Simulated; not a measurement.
Polymorphs of Y2HfF

Computed with DFT PBE, scalar-relativistic, plane waves, PAW. All cells share a 420 eV cutoff and Γ-centred k meshes spaced at most about 0.3 Å⁻¹ (about 0.25 or finer for metals, 2π included). No spin polarisation.

Energies over the elements count from the elements' standard structures at the same level (F₂ as a molecule), with no fitted energy shifts.

Temperature and zero-point effects are left out. Only the structures computed here compete, so a lower one can exist. Spin–orbit coupling, which can matter for Hf, is left out. In P4/mmm at 26.6 Å³/atom, Cmmm, P4/mmm at 24.0 Å³/atom, P6mm, I4/mmm an odd number of electrons in the primitive cell allows no gap without spin; a larger cell or a magnetic state could open one. A magnetic state wasn't ruled out in cells without spin, among them P4/mmm at 26.6 Å³/atom, Cmmm, P4/mmm at 24.0 Å³/atom, P6mm, I4/mmm.

Invented guesses were relaxed alike, and ends that match in structure were merged. ΔE counts from the first row. Coordination counts Hf or Y atoms around F (for each partner element, those within 1.25 times its shortest distance or 1.15 times the sum of covalent radii, where it is the nearest in units of that sum or under 1.3; a plus sign parts groups by distance over the sum of covalent radii; the shortest distance is added where it exceeds 1.18 times the sum of covalent radii). The ends were matched against large subsets of the Crystallography Open Database and the Materials Project, so a missing match doesn't prove that a structure is unreported.

| # | reached from | type and space group | atoms | Å³/atom | coordination | ΔE (meV/atom) | gap on mesh (eV) | in databases |
| --- | --- | --- | --- | --- | --- | --- | --- | --- |
| 1 | random cell | P4/mmm (No. 123) | 4 | 26.6 | F 2 | 0 | 0.00 | no match |
| 2 | random cell | Cmmm (No. 65) | 4 | 22.7 | F 4 | 215 | 0.00 | no match |
| 3 | CsAgCl2 type (P4/nmm) | P4/nmm (No. 129) | 8 | 24.2 | F 5+1 | 401 | 0.00 | no match |
| 4 | HfGa2Ag type (P4/mmm) | P4/mmm (No. 123) | 4 | 24.0 | F 8 from 3.2 Å | 628 | 0.00 | no match |
| 5 | random cell | P6mm (No. 183) | 4 | 28.4 | F 2 | 733 | 0.00 | no match |
| 6 | random cell | I4/mmm (No. 139) | 4 | 24.8 | F 8 from 3.2 Å | 1095 | 0.00 | no match |

The lowest: Space group P4/mmm (No. 123), tetragonal, a = 3.472 Å, c = 8.826 Å. Around Y lie 1 F at 2.20 Å, 4 Hf at 3.31 Å and 4 Y at 3.47 Å; Hf has 8 Y at 3.31 Å and 4 Hf at 3.47 Å; F is surrounded by 2 Y at 2.20 Å. Its energy over the elements is −1.10 eV/atom. A negative formation energy is needed for stability but isn't enough: competing phases decide. An observed structure of this formula, if there is one, may be missing.

```
Y Hf F
1.0
     3.47239    0.00000    0.00000
     0.00000    3.47239    0.00000
     0.00000    0.00000    8.82583
Y Hf F
2 1 1
Direct
  0.50000 0.50000 0.25107
  0.50000 0.50000 0.74893
  0.00000 0.00000 0.00000
  0.50000 0.50000 0.50000
```

The second: Space group Cmmm (No. 65), orthorhombic, a = 3.447 Å, b = 5.747 Å, c = 9.159 Å. Around Y lie 2 F at 2.61 Å, 2 Hf at 3.14 Å, 6 Y at 3.35–3.45 Å, 2 F at 3.47 Å, 2 Hf at 3.89 Å and 1 Y at 3.91 Å; around Hf lie 4 Y at 3.14 Å, 6 Hf at 3.35–3.45 Å and 4 Y at 3.89 Å; around F lie 4 Y at 2.61 Å. Counting Hf or Y atoms around F, the first has F 2 and the second has F 4. Cells relaxed within their symmetry can be saddle points.

```cif
data_structure
_symmetry_space_group_name_H-M 'Cmmm'
_symmetry_Int_Tables_number 65
_cell_length_a 3.4465
_cell_length_b 5.7467
_cell_length_c 9.1595
_cell_angle_alpha 90.000
_cell_angle_beta 90.000
_cell_angle_gamma 90.000
_cell_volume 181.41
loop_
_atom_site_label
_atom_site_type_symbol
_atom_site_symmetry_multiplicity
_atom_site_Wyckoff_symbol
_atom_site_fract_x
_atom_site_fract_y
_atom_site_fract_z
_atom_site_occupancy
Y1 Y 4 l 0.50000 0.00000 0.28664 1
Hf1 Hf 2 a 0.00000 0.00000 0.00000 1
F1 F 2 d 0.00000 0.00000 0.50000 1
```

Some structure types and database cells were kept out of the candidates from the start, so a known form may be missing.
